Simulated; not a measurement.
CsGeI₃ in space group R3m (No. 160; Cs on 3a, Ge on 3a, I on 9b) at seven volumes, the unnamed program at the PBEsol level (PAW), shape and atoms relaxed at each. At the two smallest volumes the cell relaxed to practically the cubic perovskite, with Ge centred among its iodines; at the larger ones Ge sits off-centre. One row is withheld.

```json
[
 {"V (Å³/atom)": "36.375", "P (GPa)": "2.30"},
 {"V (Å³/atom)": "37.574", "P (GPa)": "1.33"},
 {"V (Å³/atom)": "38.773", "P (GPa)": "0.54"},
 {"V (Å³/atom)": "39.972", "P (GPa)": "0.00"},
 {"V (Å³/atom)": "41.171", "P (GPa)": "-0.41"},
 {"V (Å³/atom)": "42.370", "P (GPa)": "-0.69"},
 {"V (Å³/atom)": "43.570", "P (GPa)": "?"}
]
```

**Question.** Fit the shown pressures and predict the withheld one.

**Answer.** P = (3/2)B₀(x^(7/2) − x^(5/2))[1 + (3/4)(B′ − 4)(x − 1)] with x = (V₀/V)^(2/3). Least squares on the six rows gives V₀ = 39.966 Å³/atom, B₀ = 15.9 GPa, B′ = 9.68. At V = 43.570, x = 0.9441 and P = -0.88 GPa. The run itself gave -0.91 GPa. Since the fitted rows span the loss of the polar distortion, B₀ and B′ describe this curve as a whole and are not the elastic constants of a single phase.

The workflow started from a Materials Project entry (that database holds measured and hypothetical structures alike); the Crystallography Open Database files this formula in space group No. 160, but the cells were not matched. Its standing as an ambient phase is unchecked. The cell was relaxed with PBEsol under the symmetry of its start; its stability against distortions is not shown here. Spin–orbit coupling is left out wherever it is not named.

Potentials: the later of the program's two PAW sets.
